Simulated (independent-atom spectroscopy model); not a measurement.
**Data sheet for MnH₂O₂ from an independent-atom model**

Density 3.605 g/cm³ (from a cell in the Crystallography Open Database); formula mass 89.0 g/mol; mass fractions Mn 61.8 %, H 2.3 %, O 36.0 %.

**Neutron scattering length density.** Calculated from tabulated bound coherent scattering lengths (real part) and cross sections, with absorption scaled as 1/v; nuclear scattering only.

Wavelength 2.5 Å, hydrogen as the natural mixture.

```
Scattering length density                                : 0.0923 × 10⁻⁶ Å⁻²
Critical q                                               : 0.00215 Å⁻¹
Absorption coefficient                                   : 0.474 cm⁻¹
Incoherent coefficient                                   : 3.93 cm⁻¹
N × coherent cross section (no crystal structure)        : 0.335 cm⁻¹
1/e length, absorption and incoherent                    : 2.27 mm
X-ray scattering length density at Cu Kα (rₑNΣf₁, Henke) : 29.3 × 10⁻⁶ Å⁻²
```

**Ion backscattering.** Calculated for a thin film: kinematic factor at the mean atomic weight, Rutherford cross section in the laboratory frame with L'Ecuyer screening, area = atoms × cross section. Energy loss, isotope splitting and nuclear resonances are left out, resolution is ideal, and atoms about as light as the ion give no peak.

Conditions: 2 MeV ⁷Li ions, scattering angle 160°.

```tsv
energy (keV)	assignment	relative intensity	kinematic factor	cross section (b/sr)
321	O	14.2	0.1607	0.132
1215	Mn	100.0	0.6076	1.87
```
